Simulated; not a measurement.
An input:

Input:
```yaml
crystal:
  lattice:
    - [-1.8925, 1.8925, 4.757]
    - [1.8925, -1.8925, 4.757]
    - [1.8925, 1.8925, -4.757]
  atoms:
    - { symbol: Ti, position: [0.5, 0.5, 0.0] }
    - { symbol: Ti, position: [0.25, 0.75, 0.5] }
    - { symbol: O, position: [0.2919, 0.2919, 0.0] }
    - { symbol: O, position: [0.0419, 0.5419, 0.5] }
    - { symbol: O, position: [0.4581, 0.9581, 0.5] }
    - { symbol: O, position: [0.7081, 0.7081, 0.0] }
kpoints:
  mp_grid: { grid: [9, 9, 9] }
basis: { xc_grid: 2 }
hamiltonian:
  xc: pbesol
  pseudopotentials: { kind: paw }
scf:
  occupations: { method: gaussian, width: 0.05 }
relax:
  f_tol: 0.02
  max_steps: 150
  cell: {}
output: { eigenvalues: true }
```

### Question
How many symmetry operations and irreducible k-points will the run report?

### Answer
16 operations, 75 of 729 k-points.

### Question
With a cutoff of 420 eV, how many plane waves at Γ?

### Answer
1323.

It took very roughly 40 core-seconds on shared server cores.

Space group I4_1/amd (anatase). Symmetry was held in the PBEsol relaxation. The run is not spin-polarised.

Potentials: the later of the program's two PAW sets.

The program is a plane-wave DFT code.
